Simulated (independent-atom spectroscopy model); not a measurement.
# MgZn₂H₁₂Br₆O₆: electron backscattering and penetration

Material: MgZn₂H₁₂Br₆O₆, density 2.706 g/cm³ (from a DFT-relaxed cell). Monte Carlo simulation with 6000 electron tracks, free-atom Dirac elastic cross sections and the Joy-Luo stopping power; no straggling, secondaries or channelling.

Input settings:

```yaml
task: "sem"
elements: ["Mg", "Zn", "H", "Br", "O"]
counts: [1, 2, 12, 6, 6]
density: 2.706   # g/cm^3
beam_energy: [5, 7, 50]   # keV
tilt: 30   # deg
```

Beam tilt 30° from the normal.

| beam (keV) | backscatter coefficient | mean exit energy / beam energy | depth holding 99 % of tracks (nm) | median deposition depth (nm) | radius holding 90 % of exits (nm) |
| --- | --- | --- | --- | --- | --- |
| 5 | 0.34 | 0.69 | 340 | 100 | 200 |
| 7 | 0.33 | 0.70 | 560 | 170 | 320 |
| 50 | 0.34 | 0.70 | 15000 | 4600 | 9300 |

Run: 1.2 s of CPU time on 1 thread of Intel(R) Xeon(R) Processor @ 2.60GHz (shared host), peak memory 0.87 GiB.
